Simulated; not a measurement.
VO$_{2}$:
```xyz
6
Lattice="4.5354 0.0000 0.0000 0.0000 4.5354 0.0000 0.0000 0.0000 2.8032" Properties=species:S:1:pos:R:3 pbc="T T T"
V      2.2677     2.2677     0.0000
V      0.0000     0.0000     1.4016
O      3.1796     3.1796     1.4016
O      1.3558     1.3558     1.4016
O      3.6235     0.9119     0.0000
O      0.9119     3.6235     0.0000
```
The run started spin-polarised and ended ferromagnetic.

Relaxed with PBEsol.

Tabulate the valence density and the electron localisation function along the shortest V–V contact (2.80 Å), plane-wave PAW PBEsol.



| distance from V (Å) | density (e/Å³) | ELF |
|---|---|---|
| 0.28 | 12.12 | 0.75 |
| 0.42 | 7.98 | 0.77 |
| 0.56 | 4.29 | 0.69 |
| 0.70 | 1.89 | 0.46 |
| 0.84 | 0.77 | 0.18 |
| 0.98 | 0.40 | 0.08 |
| 1.12 | 0.30 | 0.09 |
| 1.26 | 0.27 | 0.12 |
| 1.40 | 0.27 | 0.14 |
| 1.54 | 0.27 | 0.12 |
| 1.68 | 0.30 | 0.09 |
| 1.82 | 0.40 | 0.08 |
| 1.96 | 0.77 | 0.18 |
| 2.10 | 1.89 | 0.46 |
| 2.24 | 4.29 | 0.69 |
| 2.38 | 7.98 | 0.77 |
| 2.52 | 12.12 | 0.75 |

The density is the valence pseudo-density with augmentation charge, so density and ELF within about 1 Å of a nucleus are not all-electron values.

Space group P4_2/mnm (rutile). This is a known high-temperature phase of the composition, computed here at zero pressure and temperature. The cell was relaxed with PBEsol under the symmetry of its start; its stability against distortions is not shown here. The final state is ferromagnetic, chosen from 3 collinear starts compared on coarse meshes (ties went to the first, and starts can fall back to one state), not a proven ground state. No Hubbard U is applied.

Potentials: the later of the program's two PAW sets.
